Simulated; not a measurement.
# How far is this In₂Ga₃As₃ from the hull?

Level of theory: DFT PBE, scalar-relativistic, plane waves, PAW. All cells share a 420 eV cutoff and Γ-centred k meshes spaced about 0.3 Å⁻¹ or finer (0.25 for metals, 2π included). No spin polarisation.

Formation energies are uncorrected and refer to the elements' standard structures at the same level.

Temperature and zero-point effects are left out. The reference form of As is held partly by dispersion forces, which this level lacks.

The competitors are the elements and 9 reference phases of this chemical system (from databases or known types, among them Ga3As, GaAs, In2GaAs3, In3As, In3Ga, InAs, InGa, InGa3), relaxed at the same level; other known phases may be missing.

The candidate was reached from: a relaxed cell, shaken at random and relaxed again.

```
In Ga As
1.0
     2.02690    1.17023   14.69767
    -2.02690    1.17023   14.69767
     0.00000   -2.34046   14.69767
In Ga As
2 3 3
Direct
  0.18742 0.18742 0.18742
  0.89554 0.89554 0.89554
  0.38395 0.38395 0.38395
  0.12637 0.12637 0.12637
  0.64192 0.64192 0.64192
  0.44034 0.44034 0.44034
  0.69833 0.69833 0.69833
  0.95601 0.95601 0.95601
```

Question: Into what would it decompose?

Answer: Its formation energy is -0.197 eV/atom. The lowest competing mixture at this composition is this:

```tsv
phase	space group	source	share of atoms	ΔE_f (eV/atom)
In	-	element	0.2500	-0.0017
GaAs	F-43m (No. 216)	COD	0.7500	-0.352
```

The lowest database cell of In (-0.0017) lies slightly below the reference, hence the non-zero entry.

The mixture lies at -0.264 eV/atom, and the candidate lies 67 meV/atom above it (68 meV/atom from unrounded values). The candidate matches no cell in the subsets of the Crystallography Open Database and the Materials Project at hand. It is metastable at best. Phonons aren't part of this comparison.
